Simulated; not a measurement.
With DFT-r²SCAN with PAW potentials, AlN in the hexagonal phase (P6_3mc; Pearson symbol hP12) relaxes to a = 3.094 Å, c = 15.082 Å. Al on 2a has 4 nearest neighbours from 1.89 Å (tetrahedral); Al on 2b has 4 nearest neighbours from 1.89 Å (tetrahedral); Al on 2b has 4 nearest neighbours from 1.89 Å (tetrahedral); N on 2a has 4 nearest neighbours from 1.89 Å (tetrahedral). Against the elements it lies at -155 kJ/mol of atoms, with no fitted shifts.

It is gapped at this level: 4.44 eV (indirect). The valence maximum lies at Γ and the conduction minimum at M (3 equivalent valleys). The screened hybrid HSE06 puts the gap at 5.07 eV. The electron mass is 0.38, 0.52, 0.89 mₑ (principal values). The hole mass is 0.25, 4.5, 4.5 mₑ (principal values).

The bulk modulus is 210 GPa. The relaxed-ion elastic constants in GPa are C11 = 404, C12 = 146, C13 = 86.5, C33 = 448, C44 = 116. The elastic constants imply a Debye temperature near 964 K. Perturbation theory gives ε∞ = 4.22 (xx = yy), 4.30 (zz). Letting the ions move raises it to ε0 = 7.92 (xx = yy), 8.34 (zz). Born charges are Al +2.53 to +2.58, N -2.56 to -2.55 e. The phonon dispersion is stable (no imaginary branch). Without the LO–TO term the highest mode at Γ lies at 885 cm⁻¹. Bader charges are Al +2.48, N -2.48 e.

The cell is a constructed one: a structure type filled with these elements. Its sites differ from those of the usual phase in this space group: another stacking or structure type. The cell was relaxed with r²SCAN under the symmetry of its start. The references are the lowest solids computed at this level, not always the standard phases (solids in place of the gases).

Potentials: the later of the program's two PAW sets.
